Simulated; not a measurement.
# Computed properties of ZnInGaO4

ZnInGaO4:
```yaml
crystal:
  lattice:
    - [1.65755, 0.95699, 8.58412]
    - [-1.65755, 0.95699, 8.58412]
    - [0.00000, -1.91397, 8.58412]
  atoms:
    - { symbol: Zn, position: [0.21869, 0.21869, 0.21869] }
    - { symbol: In, position: [0.00295, 0.00295, 0.00295] }
    - { symbol: Ga, position: [0.78713, 0.78713, 0.78713] }
    - { symbol: O, position: [0.29511, 0.29511, 0.29511] }
    - { symbol: O, position: [0.71124, 0.71124, 0.71124] }
    - { symbol: O, position: [0.12117, 0.12117, 0.12117] }
    - { symbol: O, position: [0.86372, 0.86372, 0.86372] }
```

Space group R3m (No. 160); conventional cell a = 3.3151 Å, b = 3.3151 Å, c = 25.7524 Å, α = 90.00°, β = 90.00°, γ = 120.00°.

Method: the unnamed program at the PBEsol level (PAW). The cell and atoms are relaxed at this level. Other levels are named where they apply.

### Cell and energy

```yaml
volume_per_atom: 11.67 Å³
density: 6.38 g/cm³
Formation energy from the elements (no fitted shifts): -1664 meV/atom
```

### Electronic structure

```yaml
band_gap: 1.17 eV (direct)
valence_band_maximum: at Γ
conduction_band_minimum: at Γ
electron_effective_mass: 0.18, 0.19, 0.19 mₑ (principal values)
Electron effective mass with spin–orbit coupling: 0.18, 0.19, 0.19 mₑ (principal values)
Hole effective mass, band 1 of 2 at the edge: 2.1 along x (mₑ)
Hole effective mass, band 2 of 2 at the edge: 0.40 along x (mₑ)
Hole effective mass with spin–orbit coupling: 0.68 along x (mₑ)
HSE06 gap on the PBEsol cell: 2.98 eV
Gap with spin–orbit coupling: 1.15 eV
```

### Mechanics

```yaml
Bulk modulus (Birch–Murnaghan fit): 171 GPa
Pressure derivative B′: 4.5
Elastic constants (relaxed ions, GPa): C11 = 251, C12 = 140, C13 = 125, C14 = -8.6, C33 = 258, C44 = 60.8
mechanical_stability: stable (all eigenvalues of C positive)
hill_bulk_and_shear_moduli: 171 and 59.5 GPa
Young's modulus: 160 GPa
Poisson's ratio: 0.34
debye_temperature_from_the_elastic_constants: 450 K
Piezoelectric stress constants (proper, relaxed ions, C/m²): e15 = e24 = -0.22, e16 = e21 = 0.21, e22 = -0.21, e31 = e32 = -0.29, e33 = 0.66
```

### Dielectric response

```yaml
Electronic dielectric constant ε∞ (DFPT): 4.63 (xx = yy), 4.61 (zz)
Static dielectric constant ε0 (ions relaxed, cell fixed): 10.2 (xx = yy), 14.2 (zz)
Born charges (a third of the trace): Zn +2.19, In +3.20, Ga +3.04, O -2.12 to -2.08 e
```

### Phonons

```yaml
Highest zone-centre frequency (without LO–TO term): 625 cm^-1
zone_centre_stability: no imaginary mode at Γ
```

Symmetry was held in the PBEsol relaxation. Signs of piezoelectric constants follow the polarity of the cell as given. The references are the lowest solids computed at this level, not always the standard phases (solids in place of the gases). Spin–orbit coupling is left out wherever it is not named.

Potentials: the earlier of the program's two PAW sets. The files were generated under PBE; for other functionals the program regenerates the frozen cores, and for LDA and PBEsol the local potential too.
